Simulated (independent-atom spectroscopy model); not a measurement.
Angle-resolved photoemission from 2.7 nm ZnO on InP

Simulated: angle-resolved photoelectron peak ratio of a uniform film on a substrate, with effective attenuation lengths from TPP-2M inelastic mean free paths (nominal band gaps) corrected for elastic scattering by the single-scattering albedo, Dirac-Hartree-Slater cross sections, magic-angle geometry in the dipole approximation. Angles are from the surface normal. Film ZnO (5.54 g/cm³) on InP (4.81 g/cm³), photon energy 9251.7 eV, peaks Zn 2s (film) and In 2p3/2 (substrate).

Attenuation lengths: 10.2 nm for the film peak in the film, 7.33 nm for the substrate peak in the film and 8.48 nm in the substrate.

The ratio is R = R∞·[1 − exp(−d/(L_f cos θ))]/exp(−d/(L_s cos θ)), with L_f and L_s the first two lengths and R∞ = 0.4467 the ratio of the bulk signals, which holds the third.

| emission angle (°) | film/substrate ratio |
| --- | --- |
| 0 | 0.150 |
| 10 | 0.153 |
| 20 | 0.162 |
| 30 | 0.179 |
| 40 | 0.210 |
| 45 | 0.234 |
| 50 | 0.267 |
| 55 | 0.313 |
